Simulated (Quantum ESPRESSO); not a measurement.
## Quadrupole interaction in CO2 (changed cell)

```xyz
6
Lattice="4.7844 0.0000 0.0000 0.0000 4.7844 0.0000 0.0000 0.0000 3.7653" Properties=species:S:1:pos:R:3 pbc="T T T"
C      2.3922     2.3922     0.0000
C      0.0000     0.0000     1.8827
O      0.8257     0.8257     1.8827
O      3.9587     3.9587     1.8827
O      1.5665     3.2179     0.0000
O      3.2179     1.5665     0.0000
```
The cell was made here from a computed Materials Project entry: strained by +1 % along the unique axis and by -0.5 % across it, atoms relaxed (PBE without dispersion, pw.x of a modified build of Quantum ESPRESSO, symmetry kept). The parent is CO2 in P4₂/mnm; whether this form has been observed was not checked. Stability against distortions was not tested.

Computed: field gradients by a PBE PAW density (pw.x of Quantum ESPRESSO, JTH datasets) with the all-electron reconstruction of Petrilli and co-workers, 22.5 Ha, k-mesh 5×5×6 through Γ.

```json
[
 {"site": "C (atoms 1, 2)", "site symmetry": "mmm", "Vzz (10²¹ V/m²)": "-4.98", "η_Q": "0.03", "∣C_Q∣ (MHz)": "–"},
 {"site": "O (atoms 3, 4, 5, 6)", "site symmetry": "m2m", "Vzz (10²¹ V/m²)": "7.09", "η_Q": "0.09", "∣C_Q∣ (MHz)": "4.39 (¹⁷O)"}
]
```

Quadrupole moments taken as inputs (sizes, barn, from the tables of PySCF and pymatgen): ¹⁷O 0.0256.

Convention: |Vzz| is the largest principal value, η_Q = (Vxx − Vyy)/Vzz, |C_Q| = |eQVzz/h|. Cores are frozen. Against all-electron runs on small test molecules, this scheme's |Vzz| missed by +9 % on C, −2 to +6 % on O.
